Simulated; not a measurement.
Crystals of one structure type (rock salt) and one family of elements, relaxed and computed with DFT-LDA with PAW potentials.

```
crystal  V (Å³/atom)  highest Γ mode, no LO–TO term (cm⁻¹)
-------  -----------  ------------------------------------
ScAs           19.19                                   257
YAs            23.11                                   195
ScBi           25.34                                   203
YSb            27.82                                   174
LuBi           27.84                                     ?
LaSb           32.78                                   129
LaBi           34.36                                   112
```

Question: Fit a straight line to ln ω against ln V and predict the withheld value.

Answer: Least squares on the 6 shown rows: ln ω = -1.36 × ln V + (9.606), with a scatter of 7 %. For LuBi this gives 161. The run itself gave 124, outside the scatter: the line misses something about this case.

Standing as an ambient phase not checked: ScAs, rock salt; YAs, rock salt; ScBi, rock salt; YSb, rock salt; LuBi, rock salt; LaSb, rock salt; LaBi, rock salt. All cells were relaxed under the symmetry of their starts (and spin orders); stability against distortions was not tested throughout. Rows with no word on spin ran without spin polarisation. Scalar-relativistic: spin–orbit coupling is off unless named, which matters more the heavier the elements.

Potentials: the later of the program's two PAW sets.
